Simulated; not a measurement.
Here is the system:

Au:
```cif
data_Au2
_chemical_formula_sum 'Au2'
_space_group_name_H-M_alt 'P 1'
_space_group_IT_number 1
_cell_length_a 4.26144
_cell_length_b 4.26144
_cell_length_c 4.26144
_cell_angle_alpha 60.000
_cell_angle_beta 60.000
_cell_angle_gamma 60.000
loop_
_space_group_symop_operation_xyz
  'x, y, z'
loop_
_atom_site_label
_atom_site_type_symbol
_atom_site_fract_x
_atom_site_fract_y
_atom_site_fract_z
_atom_site_occupancy
Au1 Au 0.00000 0.00000 0.00000 1
Au2 Au 0.25000 0.25000 0.25000 1
```

This is the PBEsol-relaxed structure.

Q: All from PBEsol (plane waves, PAW), unless another level is named. Predict the bulk modulus (Birch–Murnaghan fit).

A: 68.2 GPa.

Q: What about the highest zone-centre frequency?

A: 131 cm^-1.

Q: Next, the elastic constants (relaxed ions, GPa)?

A: C11 = 59.8, C12 = 72.7, C44 = -10.1.

Space group Fd-3m (diamond). The start of the workflow was typed in or built on a structure type; neither database checked (COD, Materials Project) lists it. It is not the phase usual at ambient conditions (space group No. 225). The cell was relaxed with PBEsol under the symmetry of its start. At this level the phase is mechanically unstable. As this level gives no gap, shear constants depend on the k-mesh and smearing (Fermi–Dirac, 0.1 eV here). As this level gives no gap, phonon frequencies hold no LO–TO term and depend on the k-mesh and smearing (Fermi–Dirac, 0.1 eV here). Spin–orbit coupling is left out wherever it is not named.

Potentials: the earlier of the program's two PAW sets. The files were generated under PBE; for other functionals the program regenerates the frozen cores, and for LDA and PBEsol the local potential too.
